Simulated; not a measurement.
**What DFT gives for Ta$_{3}$Sn**

```
Sn Ta
1.0
     5.30326    0.00000    0.00000
     0.00000    5.30326    0.00000
     0.00000    0.00000    5.30326
Sn Ta
2 6
Direct
  0.00000 0.00000 0.00000
  0.50000 0.50000 0.50000
  0.25000 0.00000 0.50000
  0.50000 0.75000 0.00000
  0.75000 0.00000 0.50000
  0.50000 0.25000 0.00000
  0.00000 0.50000 0.75000
  0.00000 0.50000 0.25000
```

The numbers come from plane-wave PAW DFT: LDA, no spin polarisation, 420 eV, 7×7×7 Γ-centred k points, fermi-dirac occupations (width 0.1 eV). Nothing was relaxed.

Stress: The pressure is -8.8 GPa (compression positive), so with the atoms held at these fractions the cell would first shrink.
Formation energy: -0.05 eV an atom against the elements' usual phases (free molecules for gases, crystals otherwise, with no correction for O₂ or N₂), so it is bound against them; other compounds may still compete. Relaxing would lower it.
Charges: Bader charges in e: Ta +0.23, Sn -0.68. In the mean Ta gives up most and Sn takes most.
Electronic structure: It is a metal, with about 9.3 states/eV a cell as the mean within 0.25 eV of the Fermi level, mostly Ta d (86 %).
Forces: The forces vanish by the symmetry of the sites.

Origin: a database entry at a rescaled volume. Caveats: many states at the Fermi level without spin polarisation, so a magnetic state may lie lower.

Time and hardware: the run behind this (8 atoms in its input) took 78 s (wall time) on one thread (processor not recorded). The program was a development build.
